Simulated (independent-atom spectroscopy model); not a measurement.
**Angle-resolved photoemission from 1.6 nm GaP on Al₂O₃**

Simulated: angle-resolved photoelectron peak ratio of a uniform film on a substrate, with effective attenuation lengths from TPP-2M inelastic mean free paths (nominal band gaps) corrected for elastic scattering by the single-scattering albedo, Dirac-Hartree-Slater cross sections, magic-angle geometry in the dipole approximation. Angles are from the surface normal. Film GaP (3.88 g/cm³) on Al₂O₃ (3.95 g/cm³), photon energy 1486.7 eV, peaks Ga 2p3/2 (film) and O 1s (substrate).

Attenuation lengths: 0.875 nm for the film peak in the film, 1.87 nm for the substrate peak in the film and 2.06 nm in the substrate.

The ratio is R = R∞·[1 − exp(−d/(L_f cos θ))]/exp(−d/(L_s cos θ)), with L_f and L_s the first two lengths and R∞ = 1.032 the ratio of the bulk signals, which holds the third.

```
emission angle (°)  film/substrate ratio
                 0                  2.03
                10                  2.07
                20                  2.19
                30                  2.43
                40                  2.85
                45                  3.19
                50                  3.67
                55                  4.38
```
